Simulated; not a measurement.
**Zr started on a Si site and Zr started on a Si site, 3.00 Å apart on the ideal sites in β-Si3N4, 42 atoms, charge 0**

Method: DFT, HSE06, PAW, plane waves in the unnamed code.

The input as it was run:

```yaml
crystal:
  lattice:
    - [7.624715, 0.000000, 0.000000]
    - [-3.812357, 6.603197, 0.000000]
    - [0.000000, 0.000000, 8.731299]
  atoms:
    - { symbol: Si, position: [0.166569, 0.759871, 0.074459] }
    - { symbol: Si, position: [0.166811, 0.760130, 0.757993] }
    - { symbol: Si, position: [0.232427, 0.408102, 0.072972] }
    - { symbol: Si, position: [0.232187, 0.408008, 0.759539] }
    - { symbol: Si, position: [0.589636, 0.827578, 0.081328] }
    - { symbol: Si, position: [0.619320, 0.837585, 0.416275] }
    - { symbol: Si, position: [0.589740, 0.827613, 0.751171] }
    - { symbol: Si, position: [0.829376, 0.235256, 0.246427] }
    - { symbol: Si, position: [0.829301, 0.235342, 0.586129] }
    - { symbol: Si, position: [0.824890, 0.235247, 0.916290] }
    - { symbol: Si, position: [0.750645, 0.581015, 0.239564] }
    - { symbol: Si, position: [0.751040, 0.581314, 0.592598] }
    - { symbol: Si, position: [0.759731, 0.592234, 0.916091] }
    - { symbol: Si, position: [0.412125, 0.172113, 0.237747] }
    - { symbol: Si, position: [0.412074, 0.172188, 0.594767] }
    - { symbol: Si, position: [0.403858, 0.169841, 0.916287] }
    - { symbol: Zr, position: [0.153800, 0.764259, 0.416110] }
    - { symbol: Zr, position: [0.257579, 0.394417, 0.416165] }
    - { symbol: N, position: [0.329614, 0.666082, 0.080047] }
    - { symbol: N, position: [0.367378, 0.692207, 0.416493] }
    - { symbol: N, position: [0.329667, 0.666015, 0.752868] }
    - { symbol: N, position: [0.666652, 0.326679, 0.243593] }
    - { symbol: N, position: [0.666607, 0.326878, 0.588971] }
    - { symbol: N, position: [0.663075, 0.332980, 0.916291] }
    - { symbol: N, position: [0.333432, 0.018599, 0.079187] }
    - { symbol: N, position: [0.318439, 0.074089, 0.416255] }
    - { symbol: N, position: [0.334101, 0.018778, 0.753370] }
    - { symbol: N, position: [0.972432, 0.304354, 0.080696] }
    - { symbol: N, position: [0.960596, 0.307343, 0.416335] }
    - { symbol: N, position: [0.972264, 0.304576, 0.751909] }
    - { symbol: N, position: [0.684756, 0.665157, 0.078616] }
    - { symbol: N, position: [0.706140, 0.663365, 0.416122] }
    - { symbol: N, position: [0.684973, 0.665298, 0.753548] }
    - { symbol: N, position: [0.684553, 0.973259, 0.246938] }
    - { symbol: N, position: [0.684671, 0.973327, 0.585548] }
    - { symbol: N, position: [0.669020, 0.972980, 0.916287] }
    - { symbol: N, position: [0.003986, 0.683204, 0.221507] }
    - { symbol: N, position: [0.004374, 0.683559, 0.610828] }
    - { symbol: N, position: [0.019813, 0.697607, 0.916141] }
    - { symbol: N, position: [0.329257, 0.336254, 0.213169] }
    - { symbol: N, position: [0.328187, 0.335533, 0.619168] }
    - { symbol: N, position: [0.291067, 0.318023, 0.916217] }
  symmetry: { detect: false }
kpoints:
  mp_grid: { grid: [1, 1, 1], shift: [0.25, 0.25, 0.25] }
hamiltonian:
  xc: hse06
scf:
  occupations: { method: fermi_dirac, width: 0.01 }
output:
  forces: true
  eigenvalues: true
  populations: true
  eigenstates: { kpoints: [[0.25, 0.25, 0.25]], e_range: [-6.0, 6.0], localisation: true }
```

Started with:

```sh
dft run in.yaml --threads 4 --pin off --max-ram 61750MiB --runs-dir r --events-out ev --progress --plain --backend cuda --devices 0, --max-vram 37GiB
```

The program printed, less machine lines and repeats, with […] for rows cut from tables:

```
Pseudopotentials: kind: paw
Functional definition: HSE06
  parameter a = 0.25
  parameter omega = 0.11/bohr
  exchange = pbe_x - a*pbe_x_sr(omega) + a*exact_x_sr(omega)
  correlation = pbe_c
Crystal: 42 atoms, lattice volume = 439.599 Å³
Basis set: ecut = 420 eV, 8663 PW (Γ), exchange–correlation on 108×108×120 points (8 copies of the dense FFT grid, shifted against one another)
Bands: 146, of which v1, the nominal top of the filled ones, is band 104 counted from 1 (103 counted from 0)
Symmetry: 1 space group operations
k-points: 1
Non-local potential: Si, projectors of the file, l = 0: 2, l = 1: 2, l = 2: 2
Non-local potential: Zr, projectors of the file, l = 0: 3, l = 1: 2, l = 2: 2, l = 3: 2
Non-local potential: N, projectors of the file, l = 0: 2, l = 1: 2, l = 2: 1
PAW form: soft (Blöchl's): semilocal exchange-correlation on the pseudo side does not see the compensation charge
PAW frozen core: Si, regenerated for the run's functional, and the local potential with it (the file was generated under x = pbe(κ = 0.804, μ = 0.2195149727645171), c = pbe(β = 0.06672455060314922))
PAW frozen core: Zr, regenerated for the run's functional, and the local potential with it (the file was generated under x = pbe(κ = 0.804, μ = 0.2195149727645171), c = pbe(β = 0.06672455060314922))
PAW frozen core: N, regenerated for the run's functional, and the local potential with it (the file was generated under x = pbe(κ = 0.804, μ = 0.2195149727645171), c = pbe(β = 0.06672455060314922))
PAW one-centre angular grid: Si, 110 points (default); XC on 64 Gauss nodes
PAW one-centre angular grid: Zr, 590 points (default); XC on 64 Gauss nodes
PAW one-centre angular grid: N, 110 points (default); XC on 64 Gauss nodes
Initial density: superposition of atomic densities (neutral atoms: chi_scale 0, normalization atom), corrected by the library's trained network
Initial wavefunctions: pseudopotential atomic-orbital guess
Functional: x = pbe(κ = 0.804, μ = 0.2195149727645171), c = pbe(β = 0.06672455060314922), warm-up for x = pbe(κ = 0.804, μ = 0.2195149727645171) + 0.25 (exact − pbe) at short range (hse, ω = 0.20786987370883472 Å⁻¹), c = pbe(β = 0.06672455060314922); HSE06 as pw.x's `hse` composes it (authors' and Libxc's form: `xc: wpbeh`)
SCF iter   1: F=—  HF=-27798.768371 eV  |F-HF|=—  |Δ(HF+E_count)|=         —  Δρ=4.73e-3  dr2=2.23e-1  ethr=1.77e-3  ⟨swp⟩=14.0  Hψ=789  notcnv=0
preconditioner: auto → none  [insulator: Δε(μ)=3.539 eV  Ē_g=13.602 eV  σ=0.010 eV  W_gap=1.00  n_scr=108 (ndim 8)  ℏωp=24.5 eV  f_vac=0.035  D(μ)=0.00/eV (n_scr^D=0)]
SCF iter   2: F=—  HF=-27798.761708 eV  |F-HF|=—  |Δ(HF+E_count)|=   6.66e-3  Δρ=4.09e-3  dr2=1.58e-1  ethr=1.07e-4  ⟨swp⟩=7.0  Hψ=491  notcnv=0
iter 3 solved again at ethr=2.00e-6 eV; its pass at ethr=7.61e-5 eV (dr2=4.16e-3 eV) is discarded
SCF iter   3: F=—  HF=-27798.725386 eV  |F-HF|=—  |Δ(HF+E_count)|=   3.63e-2  Δρ=1.38e-3  dr2=4.12e-3  ethr=2.00e-6  ⟨swp⟩=4.0  Hψ=733  notcnv=0
SCF iter   4: F=—  HF=-27798.727192 eV  |F-HF|=—  |Δ(HF+E_count)|=   1.81e-3  Δρ=6.32e-4  dr2=2.16e-3  ethr=1.98e-6  ⟨swp⟩=7.0  Hψ=450  notcnv=0
SCF iter   5: F=-27798.726983 eV  HF=-27798.726957 eV  |F-HF|=2.60e-5  |Δ(HF+E_count)|=   2.35e-4  Δρ=1.67e-4  dr2=6.98e-5  ethr=1.04e-6  ⟨swp⟩=6.0  Hψ=313  notcnv=0
SCF 1 stopped early in 5 iterations: F = -27798.726983 eV  dr2 = 6.98e-5
  greatest PAW one-centre occupation: 0.996 electrons in one spin orbital (limit 2), on the Zr atom at site 16 (counted from 0), in its partial waves of l = 0
Initial density: handed on by an earlier stage of this run
Initial wavefunctions: those handed on with the density
Functional: x = pbe(κ = 0.804, μ = 0.2195149727645171) + 0.25 (exact − pbe) at short range (hse, ω = 0.20786987370883472 Å⁻¹), c = pbe(β = 0.06672455060314922); HSE06 as pw.x's `hse` composes it (authors' and Libxc's form: `xc: wpbeh`)
Exchange kernel: α = 0.2500, screened, ω = 0.2079 Å⁻¹, Wigner–Seitz truncation, v(0) = 745.9571 eV·Å³, q-mesh 1×1×1, nearest image of the exchange supercell L = 7.62 Å, pair-density grid 36×36×45, without the augmentation charges, whose exchange is taken in its separable form (sized by the pseudopotential files, 45×45×60 at the most)
Frozen-core exchange: fock
SCF iter   1: F=—  HF=-27812.925890 eV  |F-HF|=—  |Δ(HF+E_count)|=         —  Δρ=7.49e-3  dr2=2.59e-1  ethr=3.36e-7  ⟨swp⟩=11.0  Hψ=890  notcnv=0
preconditioner: auto → none  [insulator: Δε(μ)=5.307 eV  Ē_g=15.759 eV  σ=0.010 eV  W_gap=1.00  n_scr=108 (ndim 8)  ℏωp=24.5 eV  f_vac=0.037  D(μ)=0.00/eV (n_scr^D=0)]
SCF iter   2: F=—  HF=-27812.853057 eV  |F-HF|=—  |Δ(HF+E_count)|=   7.28e-2  Δρ=4.11e-3  dr2=8.24e-2  ethr=3.36e-7  ⟨swp⟩=6.0  Hψ=698  notcnv=0
SCF iter   3: F=—  HF=-27812.836691 eV  |F-HF|=—  |Δ(HF+E_count)|=   1.64e-2  Δρ=1.81e-3  dr2=1.86e-2  ethr=3.36e-7  ⟨swp⟩=6.0  Hψ=627  notcnv=0
SCF iter   4: F=—  HF=-27812.909262 eV  |F-HF|=—  |Δ(HF+E_count)|=   7.26e-2  Δρ=1.51e-3  dr2=1.03e-2  ethr=3.36e-7  ⟨swp⟩=6.0  Hψ=629  notcnv=0
SCF iter   5: F=—  HF=-27812.906452 eV  |F-HF|=—  |Δ(HF+E_count)|=   2.81e-3  Δρ=6.64e-4  dr2=1.88e-3  ethr=3.36e-7  ⟨swp⟩=4.0  Hψ=465  notcnv=0
SCF iter   6: F=—  HF=-27812.905914 eV  |F-HF|=—  |Δ(HF+E_count)|=   5.38e-4  Δρ=1.82e-4  dr2=1.86e-4  ethr=3.36e-7  ⟨swp⟩=4.0  Hψ=313  notcnv=0
SCF iter   7: F=—  HF=-27812.906767 eV  |F-HF|=—  |Δ(HF+E_count)|=   8.53e-4  Δρ=1.27e-4  dr2=8.11e-5  ethr=4.92e-8  ⟨swp⟩=6.0  Hψ=468  notcnv=0
SCF iter   8: F=-27812.906745 eV  HF=-27812.906747 eV  |F-HF|=1.76e-6  |Δ(HF+E_count)|=   1.98e-5  Δρ=2.03e-5  dr2=4.58e-6  ethr=3.79e-8  ⟨swp⟩=3.0  Hψ=293  notcnv=0
SCF 2 stopped early in 8 iterations: F = -27812.906745 eV  dr2 = 4.58e-6
  Residual-converged pass: ⟨swp⟩=4.0  Hψ=439  notcnv=0  max |occ|·‖R‖ = 3.7e-6 eV (tolerance 6.7e-6 eV)  dr2=4.63e-6  dr2_onsite=1.23e-7  max |Δocc| = 0.0e0
  greatest PAW one-centre occupation: 0.994 electrons in one spin orbital (limit 2), on the Zr atom at site 16 (counted from 0), in its partial waves of l = 0
hybrid outer 1: dexx = +7.881e-2 eV, tail = 4.45e-5 eV
SCF iter   1: F=—  HF=-27812.905885 eV  |F-HF|=—  |Δ(HF+E_count)|=         —  Δρ=2.40e-5  dr2=2.83e-6  ethr=1.07e-7  ⟨swp⟩=7.0  Hψ=404  notcnv=0
preconditioner: auto → none  [insulator: Δε(μ)=5.126 eV  Ē_g=15.725 eV  σ=0.010 eV  W_gap=1.00  n_scr=108 (ndim 8)  ℏωp=24.5 eV  f_vac=0.038  D(μ)=0.00/eV (n_scr^D=0)]
SCF iter   2: F=—  HF=-27812.905884 eV  |F-HF|=—  |Δ(HF+E_count)|=   4.22e-7  Δρ=9.03e-6  dr2=1.53e-7  ethr=1.22e-9  ⟨swp⟩=3.0  Hψ=317  notcnv=0
SCF iter   3: F=—  HF=-27812.905885 eV  |F-HF|=—  |Δ(HF+E_count)|=   4.84e-7  Δρ=5.02e-6  dr2=1.03e-7  ethr=5.13e-11  ⟨swp⟩=8.0  Hψ=464  notcnv=0
SCF iter   4: F=—  HF=-27812.905885 eV  |F-HF|=—  |Δ(HF+E_count)|=   1.22e-8  Δρ=2.09e-6  dr2=2.96e-8  ethr=4.84e-11  ⟨swp⟩=4.0  Hψ=298  notcnv=0
SCF iter   5: F=-27812.905885 eV  HF=-27812.905885 eV  |F-HF|=4.84e-10  |Δ(HF+E_count)|=   7.19e-9  Δρ=5.90e-7  dr2=1.26e-9  ethr=1.33e-11  ⟨swp⟩=3.0  Hψ=302  notcnv=0
SCF 3 converged in 5 iterations: F = -27812.905885 eV  dr2 = 1.26e-9
  Residual-converged pass: ⟨swp⟩=3.0  Hψ=251  notcnv=0  max |occ|·‖R‖ = 1.8e-6 eV (tolerance 2.0e-6 eV)  dr2=1.27e-9  dr2_onsite=9.06e-11  max |Δocc| = 0.0e0
hybrid outer 2: dexx = +5.382e-7 eV, tail = 7.08e-9 eV, Δε = 1.69e-3 eV (about 2.37e-5 eV left of the loop's levels), ΔF = 4.11e-3 eV/Å (tail 2.55e-4)
NSCF: frozen V_eff on 1 k-points
hybrid SCF converged: 2 outer / 13 inner (+5 warm-up), last move |dexx| = 5.38e-7 eV, tail = 7.08e-9 eV
Stability not checked: this state was not tested for a lower state beside it, because the functional holds exact exchange (a hybrid, or Hartree-Fock), whose exchange loop this test does not read (fock_operator; see scf.lower_state_search)
Free energy (F): -27812.905885 eV
Harris-Foulkes:  -27812.905885 eV  (|F-HF|=4.84e-10)
Internal energy: -27812.905885 eV  (E = F + TS)
E sigma→0 (E₀):  -27812.905885 eV
Fermi energy:    10.339599 eV
--- Per-component energies (eV) ---
  E_band       = -298.107327
  E_kinetic    = 4695.591055
  E_local      = -8122.541193  (includes V_loc(G=0)·N_el)
  E_nonlocal   = 1616.038088
  E_hartree    = 2782.199810
  E_xc         = -2188.273282
  E_vxc        = -2440.301232  (∫ρ·V_xc dr)
  E_exx        = -502.930341  (= α·E_x^exact, valence–valence)
  E_paw        = -17217.074579  (= ΣΔE_a)
  E_vpaw       = -605.435598  (= ΣTr[D̂ρ^β])
  E_aug_tail   = 0.002527  (compensation charges beyond the density's cutoff)
  E_ewald      = -8873.652390
  E_core_change = -2.265580  (= ΣΔE_core)
  E_smearing   = -0.000000  (= −TS)
  E_closure    = 0.000000  (closes the sum)
  Σ components = -27812.905885   (vs F -27812.905885, Δ=-3.64e-12)
--- Forces (eV/Å), atoms counted from 1 ---
  atom   1  Si    -0.10571781     0.00677985    -0.03007305
  atom   2  Si    -0.09883866     0.00269642     0.03102729
  atom   3  Si     0.13333319    -0.08874500    -0.01875779
  atom   4  Si     0.13550323    -0.08748941     0.01962243
  atom   5  Si     0.09042238    -0.04968875    -0.01091418
  atom   6  Si    -0.10418461    -0.07721438    -0.00296611
  atom   7  Si     0.08472149    -0.04827147     0.01364788
  atom   8  Si    -0.07072333    -0.05215829    -0.00566037
  atom   9  Si    -0.06702188    -0.05417366     0.00351236
  atom  10  Si    -0.00162853    -0.05714192    -0.00017971
  atom  11  Si     0.11978387     0.03199033    -0.09087239
  atom  12  Si     0.11898044     0.03115294     0.09400321
  atom  13  Si     0.00648444     0.02416406     0.00146031
  atom  14  Si    -0.06558604     0.17874149    -0.05736452
  atom  15  Si    -0.07031612     0.17261662     0.05395521
  atom  16  Si    -0.03204601     0.00921101     0.00278608
  atom  17  Zr     0.01685869    -0.00322602    -0.00796934
  atom  18  Zr     0.08891553    -0.01620480     0.00021824
  atom  19  N     -0.04716636    -0.00425286    -0.01374696
  atom  20  N      0.10315342     0.09849177     0.00247981
  atom  21  N     -0.04415219    -0.00029961     0.00911849
  atom  22  N     -0.03192227    -0.02541265     0.00616688
  atom  23  N     -0.03143174    -0.02443422    -0.01138672
  atom  24  N      0.00772238    -0.00782862     0.00192099
  atom  25  N     -0.03302773     0.05320938     0.04953563
  atom  26  N      0.11480782     0.05849146    -0.00110832
  atom  27  N     -0.04287744     0.04903234    -0.05381482
  atom  28  N     -0.02664970    -0.04942564     0.01084298
  atom  29  N     -0.10562210    -0.07860841    -0.00305329
  atom  30  N     -0.02510177    -0.05372914    -0.01031285
  atom  31  N      0.07505454    -0.00439172     0.01377886
  atom  32  N      0.00506721    -0.00630518     0.00396064
  atom  33  N      0.07333253    -0.00669841    -0.00935586
  atom  34  N     -0.00294842    -0.01464892     0.03095481
  atom  35  N     -0.00543553    -0.01231771    -0.02575937
  atom  36  N      0.00437338    -0.03998382    -0.00431925
  atom  37  N      0.01634374     0.06235575    -0.03890547
  atom  38  N      0.01045787     0.05902119     0.04082343
  atom  39  N      0.12982656     0.06051171     0.00286665
  atom  40  N     -0.10587053    -0.06748272    -0.01722285
  atom  41  N     -0.09952765    -0.06304383     0.02175399
  atom  42  N     -0.11733714     0.09485833    -0.00070489
  max |Σ_I F_I| component: 1.47e-4 eV/Å
--- Band table (eV) ---
  k-point 0: bands = ["-42.3197", "-42.2410", "-19.5725", "-19.5625", "-19.4906", "-19.4305", "-19.2971", "-19.0954", "-11.1135", "-10.6177", "-10.4971", "-10.3437", "-9.8334", "-9.6511", "-9.3947", "-9.2632", "-9.0580", "-8.7914", "-8.6649", "-8.4204", "-8.3095", "-8.1037", "-8.0219", "-7.9239", "-7.8385", "-7.7879", "-7.6622", "-7.4669", "-7.3596", "-7.3129", "-7.0569", "-6.4172", "-2.0308", "-1 …
--- Löwdin populations: 42 sites ---
  site symbol       q [e]
     0     Si      2.5179
     1     Si      2.5179
     2     Si      2.5128
     3     Si      2.5128
     4     Si      2.4989
     5     Si      2.5279
     6     Si      2.4990
     7     Si      2.5174
     8     Si      2.5166
     9     Si      2.5082
    10     Si      2.5152
    11     Si      2.5151
    12     Si      2.4903
    13     Si      2.5230
    14     Si      2.5217
    15     Si      2.4855
    16     Zr     10.7146
    17     Zr     10.7339
    18      N      6.0056
    19      N      5.8663
    20      N      6.0051
    21      N      6.0243
    22      N      6.0242
    23      N      6.0035
    24      N      6.0076
    25      N      5.9578
    26      N      6.0086
    27      N      6.0041
    28      N      5.9378
    29      N      6.0041
    30      N      6.0017
    31      N      5.9939
    32      N      6.0021
    33      N      5.9980
    34      N      5.9980
    35      N      5.9978
    36      N      5.9393
    37      N      5.9386
    38      N      6.0174
    39      N      5.9497
    40      N      5.9492
    41      N      6.0152
  spilling = 0.013083 (of n_electrons = 208.000000)
```

Total energies depend on the potentials used, so only differences within one code and one set of settings carry meaning.

The atoms are those of an earlier PBEsol relaxation. One k point and one spin start were run, so the state needn't be the lowest, and an added charge can sit in a band of the host.

Time: 9.8 s of wall time on one NVIDIA H100 with 4 processor threads, on a host shared with other runs; peak host memory 1.7 GiB.
